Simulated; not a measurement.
Data:

SrTe:
```cif
data_Sr4Te4
_chemical_formula_sum 'Sr4 Te4'
_space_group_name_H-M_alt 'Fm-3m'
_space_group_IT_number 225
_space_group_name_Hall '-F 4 2 3'
_cell_length_a 6.60692
_cell_length_b 6.60692
_cell_length_c 6.60692
_cell_angle_alpha 90.000
_cell_angle_beta 90.000
_cell_angle_gamma 90.000
loop_
_atom_site_label
_atom_site_type_symbol
_atom_site_symmetry_multiplicity
_atom_site_Wyckoff_symbol
_atom_site_fract_x
_atom_site_fract_y
_atom_site_fract_z
_atom_site_occupancy
Sr1 Sr 4 a 0.00000 0.00000 0.00000 1
Te1 Te 4 b 0.50000 0.50000 0.50000 1
```
(The calculation used a cell of 2 atoms; values per cell refer to that cell.)

This is the PBEsol-relaxed structure.

All from DFT-PBEsol with PAW potentials, unless another level is named. Estimate the electron effective mass.

0.24, 0.24, 1.3 mₑ (principal values).

And the formation energy from the elements (no fitted shifts)?

-1.74 eV/atom.

And the weight of the conduction-edge state by species (Voronoi cells)?

Sr 61 %, Te 39 %.

Next, the valence-band maximum?

at Γ.

Symmetry was held in the PBEsol relaxation. The references are the lowest solids computed at this level, not always the standard phases. Spin–orbit coupling is left out wherever it is not named.

Potentials: the later of the program's two PAW sets.

Edges and masses are those of Kohn–Sham bands, whose gap is no quasiparticle gap.
